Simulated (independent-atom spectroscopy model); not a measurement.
**Angle-resolved photoemission from 5.7 nm Si₃N₄ on GaN**

Simulated: angle-resolved photoelectron peak ratio of a uniform film on a substrate, with effective attenuation lengths from TPP-2M inelastic mean free paths (nominal band gaps) corrected for elastic scattering by the single-scattering albedo, Dirac-Hartree-Slater cross sections, magic-angle geometry in the dipole approximation. Angles are from the surface normal. Film Si₃N₄ (2.83 g/cm³) on GaN (6.15 g/cm³), photon energy 9251.7 eV, peaks Si 1s (film) and Ga 2s (substrate).

Attenuation lengths: 12.3 nm for the film peak in the film, 13.1 nm for the substrate peak in the film and 9.61 nm in the substrate.

The ratio is R = R∞·[1 − exp(−d/(L_f cos θ))]/exp(−d/(L_s cos θ)), with L_f and L_s the first two lengths and R∞ = 0.8785 the ratio of the bulk signals, which holds the third.

```
emission angle (°)  film/substrate ratio
                 0                 0.503
                10                 0.513
                20                 0.543
                30                 0.602
                40                 0.704
                45                 0.781
                50                 0.888
                55                  1.04
```
